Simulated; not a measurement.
## Zone-centre phonons of HCl at 5 GPa: input and output

Method: DFT PBE+D3(BJ), scalar-relativistic, plane waves, PAW.

It can be run as:
```bash
dft run input.yaml --threads 1 --pin off --backend cpu --events-out ev --progress --plain --runs-dir out  # memory cap (--max-ram) not shown
```

Input (bare energies are in eV):
```yaml
crystal:
  lattice:
    - [-1.7296492973, 1.729649129, 2.4008371935]
    - [1.7296492973, -1.729649129, 2.4008371935]
    - [1.7296492973, 1.729649129, -2.4008371935]
  atoms:
    - { symbol: H, position: [0.6989883129, 0.6989883129, 0.0] }
    - { symbol: Cl, position: [0.9690116871, 0.9690116871, 0.0] }
basis:
  ecutwfc: 420
kpoints:
  mp_grid: { grid: [8, 8, 8] }
hamiltonian:
  xc: pbe
  dispersion: d3bj
scf:
  occupations: { method: fixed }
output:
  eigenvalues: true
phonons:
  method: dfpt
  dielectric: true
  rigid_motions: translations
  eigenvectors: true
```

The end of the output:
```
--- Phonons (Γ-DFPT): 4 representative perturbations + reference, on 150 of 512 k-points (Σ response iterations 14) ---
  k mesh reduced under 2 symmetry operations, with k and −k counted as one. Each operation leaves every solved perturbation unchanged. A smaller set is not considered because the run solves the response ...
  ASR residual: 5.054e-4 → 0.000e0 eV/Å²; symmetrization residual: 5.656e-7 eV/Å²
  pairwise dispersion correction: d3bj (s6 = 1.0, s8 = 0.7875, a1 = 0.4289, a2_bohr = 4.4407), with the weights of each atom's references fixed at the reference crystal's, and the forces and stress that the weights' published response gives ...
  ASR residual per site (eV/Å²): 2.03e-6 5.05e-4
  Γ frequencies (cm⁻¹): 0.00 0.00 0.00 185.93 185.93 2762.65
  ε∞ (high-frequency dielectric tensor):
        2.813450    -0.000000     0.000000
       -0.000000     2.813450    -0.000000
       -0.000000    -0.000000     2.942494
  ε⁰ (static dielectric tensor: ions relaxed, cell fixed):
       10.874863    -0.000000    -0.000000
       -0.000000    10.874863    -0.000000
       -0.000000    -0.000000     3.017701
  ε⁰ − ε∞ (ionic part):
        8.061413    -0.000000    -0.000000
       -0.000000     8.061413    -0.000000
       -0.000000    -0.000000     0.075207
  softest optical mode at Γ: 185.93 cm⁻¹; the repairs (sum rule, projections) moved no ω² at Γ by more than (2.19 cm⁻¹)²
  Born effective charges Z* (e; rows j = field, columns β = displacement):
    site 0:
         0.39936   -0.00000    0.00000
        -0.00000    0.39936    0.00000
        -0.00000    0.00000    0.57313
    site 1:
        -0.39936    0.00000   -0.00000
         0.00000   -0.39936   -0.00000
         0.00000   -0.00000   -0.57313
  Z* charge neutrality: 4.858e-5 e pre-enforcement
  k-mesh period / interband length: 27.7 Å / 1.27 Å = 21.84 at k = (0.0000, 0.0000, 0.0000), direct gap 5.280 eV — 14 or more, which is no proof of convergence
  optical modes at Γ without the LO–TO term, one row a degenerate level:
      ω (cm⁻¹) modes IR ((D/Å)²/amu)
        185.93      2             7.5083
       2762.65      1             7.7319
  optical modes at Γ + LO–TO along q̂ = [1.0000, 0.0000, 0.0000]:
      ω (cm⁻¹) modes IR ((D/Å)²/amu)
        185.93      1             3.7541
        365.55      1             3.7541
       2762.65      1             7.7319
  optical modes at Γ + LO–TO along q̂ = [0.0000, 1.0000, 0.0000]:
      ω (cm⁻¹) modes IR ((D/Å)²/amu)
        185.93      1             3.7541
        365.55      1             3.7541
       2762.65      1             7.7319
  optical modes at Γ + LO–TO along q̂ = [0.0000, 0.0000, 1.0000]:
      ω (cm⁻¹) modes IR ((D/Å)²/amu)
        185.93      2             7.5083
       2797.73      1             7.7319
```

Other phases may be more stable at this pressure.

Run time: the PBE+D3(BJ) phonon run behind this took 23 s (wall time) on one thread (processor not recorded). The program was a development build.
